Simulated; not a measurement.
The relaxed structure here is a generated cell of Nb: the first start was made by placing the elements on the sites of a structure type, and the end was not matched to a known phase here, so it may be hypothetical. Known forms of Nb include space group No. 229.

One stationary structure of Nb. Space group Pm-3n (No. 223). Computed with r2SCAN (plane waves to 500 eV, PAW, scalar-relativistic).

```xyz
8
Lattice="5.2909 0.0000 0.0000 0.0000 5.2909 0.0000 0.0000 0.0000 5.2909" Properties=species:S:1:pos:R:3 pbc="T T T"
Nb     1.3227     0.0000     2.6455
Nb     3.9682     0.0000     2.6455
Nb     0.0000     2.6455     1.3227
Nb     0.0000     2.6455     3.9682
Nb     2.6455     1.3227     0.0000
Nb     2.6455     3.9682     0.0000
Nb     0.0000     0.0000     0.0000
Nb     2.6455     2.6455     2.6455
```

```yaml
volume_per_atom: 18.51 Å³
band_gap: no gap (metallic)
Density of states at the Fermi level: about 1.3 states/eV/atom (0.05 eV Fermi–Dirac broadening, 9×9×9 k-mesh)
shortest_distances: Nb–Nb 2.65 Å
k-mesh: 9×9×9
```

Band energies at high-symmetry points (eV from the Fermi level; labels of this space group; no spin-orbit coupling), from −5 eV up to 1.9 eV:

| point | energies |
|---|---|
| Γ | -3.62 -3.62 -2.74 -2.74 -2.74 -2.66 -2.10 -1.95 -1.95 -1.95 -1.35 -1.35 -1.35 -1.21 -0.69 -0.69 -0.37 -0.37 -0.37 -0.12 -0.12 0.65 0.65 0.65 |
| X | -4.55 -4.55 -3.64 -3.64 -2.71 -2.71 -2.37 -2.37 -2.10 -2.10 -1.72 -1.72 -1.11 -1.11 -0.94 -0.94 -0.05 -0.05 0.08 0.08 0.20 0.20 0.37 0.37 1.71 1.71 1.88 1.88 |
| M | -3.57 -3.57 -3.52 -3.50 -3.42 -3.12 -3.12 -2.01 -1.74 -1.74 -1.50 -1.44 -1.22 -1.09 -1.09 -0.79 -0.42 -0.37 -0.31 -0.31 0.00 0.40 0.40 1.43 1.43 1.46 1.72 |
| R | -3.13 -3.13 -3.13 -3.13 -3.13 -3.13 -2.42 -2.42 -1.85 -1.85 -1.85 -1.85 -0.91 -0.91 -0.91 -0.91 -0.91 -0.91 0.13 0.13 0.13 0.13 0.13 0.13 |

No spin polarisation in the result.

The run could not lose the symmetry of its start, so the end can be a saddle point.

All atoms sit on sites fixed by symmetry, so only the cell could relax.
